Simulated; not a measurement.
**A decomposition energy, worked out: Ga2SnO**

Computed with an electronic-structure code, DFT PBE, scalar-relativistic, plane waves, PAW. Settings: cutoff 420 eV, Γ-centred meshes spaced at most about 0.3 Å⁻¹, and about 0.25 Å⁻¹ or finer for metals (2π included), Gaussian smearing. No spin polarisation.

Formation energies are uncorrected and refer to the elements' standard structures at the same level (O₂ as a molecule). The references include grey tin.

These are static total energies at zero pressure.

A trial structure of Ga2SnO (reached from: Pr2CuAg type (P4/mmm); relaxed: space group P4/mmm (No. 123), a = 2.951 Å, c = 8.388 Å) has a formation energy of -0.191 eV/atom. At its composition the lowest mixture among the elements and 6 reference phases computed alike (others may be missing) consists of these:

```tsv
phase	source	ΔE_f (eV/atom)
Ga (solid)	element	-0.001
Sn (solid)	element	0.000
Ga2O3 (C2/m)	Materials Project	-1.823
```

The lowest database cell of Ga (-0.001) lies slightly below the reference, hence the non-zero entry.

Question: Write the balanced decomposition and find its energy per atom, per formula unit and per mole of formula units.

Answer: Balancing Ga, Sn and O gives 3 Ga2SnO → 4 Ga + 3 Sn + Ga2O3. The left side holds 12 atoms, and the products take 4/12 (Ga), 3/12 (Sn) and 5/12 (Ga2O3) of them. The mixture therefore lies at 4/12 × (-0.001) + 3/12 × (0.000) + 5/12 × (-1.823) = -0.760 eV/atom. The reaction energy is -0.760 − (-0.191) = -0.569 eV/atom. Times 4 atoms that is -2.276 eV per Ga2SnO, and times 96.485 it is -220 kJ per mole of Ga2SnO. Decomposition is downhill, so the trial structure is unstable against this mixture.
